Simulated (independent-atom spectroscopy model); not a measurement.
Simulated for a thin foil from relativistic binary-encounter-Bethe cross sections with tabulated yields, Coster-Kronig feeding and branching; no absorption or detector response. Only a fixed set of main lines is modelled (Kα, Kβ; from Sc Lℓ, Lη, Lα, Lβ1-4,6,15, Lγ1-3; from Gd Mα and Mβ, which are rough), and Siegbahn partners within 80 eV are merged at their weighted mean. Lines under 0.5 % are left out. Conditions: 120 keV beam, spectrum up to 20 keV.

Question: Which composition gives this spectrum?

```
energy (keV)  relative intensity
       2.634                 3.7
       2.806                 1.1
       2.984               100.0
       3.151                37.9
       3.223                 9.3
       3.256                0.71
       3.348                 9.1
       3.520                 3.5
       3.747                 1.7
       5.177                 3.7
       5.817                 1.1
       5.843                89.4
       6.438                 5.9
       6.457                39.4
       6.571                 8.5
       6.617                0.85
       6.844                15.0
       7.484                 6.8
       7.784                 3.5
```

In this model the signal per atom, relative to the largest, is 1.00 for the peak at 2.984, 0.894 for the peak at 5.843.

A. Eu₃Ag₂
B. EuAg₃
C. EuAg₅
D. EuAg

Answer: D. Assignments: 2.634 Ag Lℓ, 2.806 Ag Lη, 2.984 Ag Lα1,2, 3.151 Ag Lβ1, 3.223 Ag Lβ3,4, 3.256 Ag Lβ6, 3.348 Ag Lβ2,15, 3.520 Ag Lγ1, 3.747 Ag Lγ2,3, 5.177 Eu Lℓ, 5.817 Eu Lη, 5.843 Eu Lα1,2, 6.438 Eu Lβ4, 6.457 Eu Lβ1, 6.571 Eu Lβ3, 6.617 Eu Lβ6, 6.844 Eu Lβ2,15, 7.484 Eu Lγ1, 7.784 Eu Lγ2,3. Intensity over signal per atom gives Ag 100.0/1.00 ≈ 100, Eu 89.4/0.894 ≈ 100, in the ratio 1 : 1.
